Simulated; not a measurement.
GdN (CsCl type, Pm-3m) at seven volumes, PBEsol (plane waves, PAW), scaled uniformly. One row is withheld.

```csv
V (Å³/atom),P (GPa)
12.130,18.07
12.530,11.09
12.930,?
13.330,0.00
13.730,-4.36
14.130,-8.07
14.530,-11.25
```

Question: Fit the shown pressures and predict the withheld one.

Answer: Third-order Birch–Murnaghan: P = (3/2)B₀(x^(7/2) − x^(5/2))[1 + (3/4)(B′ − 4)(x − 1)] with x = (V₀/V)^(2/3). Least squares on the six rows gives V₀ = 13.330 Å³/atom, B₀ = 156.8 GPa, B′ = 4.24. At V = 12.930, x = 1.0205 and P = 5.10 GPa. The run itself gave 5.11 GPa.

The cell is a constructed one: a structure type filled with these elements; neither database checked (COD, Materials Project) lists it. COD files the formula under space group No. 225. Its standing as an ambient phase is unchecked. The PBEsol relaxation kept the symmetry of its start. At this level the phase is mechanically unstable. Magnetic state: ferromagnetic, chosen from 3 collinear starts compared on coarse meshes (ties went to the first, and starts can fall back to one state), not a proven ground state. Caveat: open 4f shells can settle in a state that is not the lowest. No Hubbard U is applied. Scalar-relativistic: spin–orbit coupling is off unless named, which matters more the heavier the elements.

Potentials: the earlier of the program's two PAW sets. The files were generated under PBE; for other functionals the program regenerates the frozen cores, and for LDA and PBEsol the local potential too.
